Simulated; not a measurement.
Data:

Mg in space group Fd-3m (No. 227; Mg on 8a, Mg on 16d), a = b = c = 8.254 Å, α = β = γ = 90.00°; the cell used has 6 atoms.

This is the r²SCAN-relaxed structure.

All from r²SCAN in a plane-wave PAW code, unless another level is named. Give the Hill bulk and shear moduli.

37.6 and 23.4 GPa.

Predict the elastic constants (relaxed ions, GPa).

C11 = 64.7, C12 = 24.1, C44 = 25.6.

The start of the workflow was typed in or built on a structure type; neither database checked (COD, Materials Project) lists it. It is not the phase usual at ambient conditions (space group No. 194). The r²SCAN relaxation kept the symmetry of its start; whether a distortion lowers the energy is not shown. As this level gives no gap, shear constants depend on the k-mesh and smearing (Fermi–Dirac, 0.1 eV here).

Potentials: the earlier of the program's two PAW sets. The files were generated under PBE; for other functionals the program regenerates the frozen cores, and for LDA and PBEsol the local potential too.
